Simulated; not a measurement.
TaRh3:
```cif
data_Rh3Ta
_chemical_formula_sum 'Ta1 Rh3'
_space_group_name_H-M_alt 'P 1'
_space_group_IT_number 1
_cell_length_a 3.84603
_cell_length_b 3.84603
_cell_length_c 3.84603
_cell_angle_alpha 90.000
_cell_angle_beta 90.000
_cell_angle_gamma 90.000
loop_
_space_group_symop_operation_xyz
  'x, y, z'
loop_
_atom_site_label
_atom_site_type_symbol
_atom_site_fract_x
_atom_site_fract_y
_atom_site_fract_z
_atom_site_occupancy
Ta1 Ta 0.00000 0.00000 0.00000 1
Rh1 Rh 0.00000 0.50000 0.50000 1
Rh2 Rh 0.50000 0.00000 0.50000 1
Rh3 Rh 0.50000 0.50000 0.00000 1
```

Relaxed with PBEsol.

Decompose the optical modes at the zone centre into irreducible representations, and say which are infrared and Raman allowed.

Point group m-3m: Γ_opt = 2T1u + T2u. Infrared: T1u. Raman: none.

Assign frequencies (DFPT, the unnamed program at the PBEsol level (PAW)).

T1u 131, T2u 181, T1u 229 cm⁻¹.

Space group Pm-3m (Cu3Au type). The first step of the workflow began from a Materials Project structure, measured or hypothetical; the Crystallography Open Database files this formula in space group No. 221, but the cells were not matched. Whether it is the stable phase at ambient conditions was not checked. The cell was relaxed with PBEsol under the symmetry of its start; of distortions, only those at the zone centre were tested. No spin polarisation was allowed. As this level gives no gap, phonon frequencies hold no LO–TO term and depend on the k-mesh and smearing (Fermi–Dirac, 0.1 eV here). Spin–orbit coupling is left out wherever it is not named.

Potentials: the later of the program's two PAW sets.
